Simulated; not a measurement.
Ga (α-Ga, Cmce) at seven volumes, LDA in a plane-wave PAW code, shape and atoms relaxed at each. One row is withheld.

```tsv
V (Å³/atom)	P (GPa)
16.718	?
17.270	4.77
17.821	2.17
18.372	0.00
18.923	-1.81
19.474	-3.31
20.025	-4.56
```

Question: Fit the shown pressures and predict the withheld one.

Answer: P = (3/2)B₀(x^(7/2) − x^(5/2))[1 + (3/4)(B′ − 4)(x − 1)] with x = (V₀/V)^(2/3). Least squares on the six rows gives V₀ = 18.372 Å³/atom, B₀ = 65.9 GPa, B′ = 5.09. At V = 16.718, x = 1.0649 and P = 7.91 GPa. The run itself gave 7.90 GPa.

The cell was relaxed with LDA under the symmetry of its start; of distortions, only those at the zone centre were tested.

Potentials: the earlier of the program's two PAW sets. The files were generated under PBE; for other functionals the program regenerates the frozen cores, and for LDA and PBEsol the local potential too.
